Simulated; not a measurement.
A generated cell, not matched to a known phase here, of NaSbCl₆: P6/mmm (No. 191), hP8; a = b = 5.7050 Å, c = 7.1560 Å, α = β = 90.00°, γ = 120.00°; Cl 6i (0.500, 0.500, 0.271); Na 1a (0.000, 0.000, 0.000); Sb 1b (0.000, 0.000, 0.500). These are r2SCAN (plane waves to 500 eV, PAW, scalar-relativistic) values and carry that method's errors. Element references, the lowest calculated here: Na (P6₃/mmc, not the ambient form), Sb (R-3m), Cl (Cmce); gases are represented by their molecular solids.

**Question.** What formation energy of this P6/mmm form of NaSbCl6 from the elements does r2SCAN give?

**Answer.** -0.07 eV/atom.

**Question.** How does this cell stand against the other phases calculated?

**Answer.** It lies 0.44 eV/atom above their hull: NaSbCl6 → NaCl + 5 Cl + Sb (Cl Cmce, Sb R-3m, NaCl Fm-3m) releases that much. No antimony chloride is among these competing phases. SbCl3 and SbCl5 are known stable compounds, so elemental Sb and Cl are not the real products and the true distance is larger. A lower structure of this composition may exist.

Hull of the energies calculated here, no anion corrections, zero temperature, no zero-point energy; an uncalculated phase could lie lower. Values are rounded to 0.01 eV/atom. Not shown to be the ambient phase of their composition (a lower form may be missing, and a cell relaxed within its start's symmetry can be a saddle point): NaSbCl6 (P6/mmm). Spin-orbit coupling is missing from these energies, which matters for elements this heavy. Spin states reached: ferromagnetic (NaSbCl6), non-magnetic (the other phases); non-magnetic ones ran without spin or lost their moments; spin orders were not searched systematically.
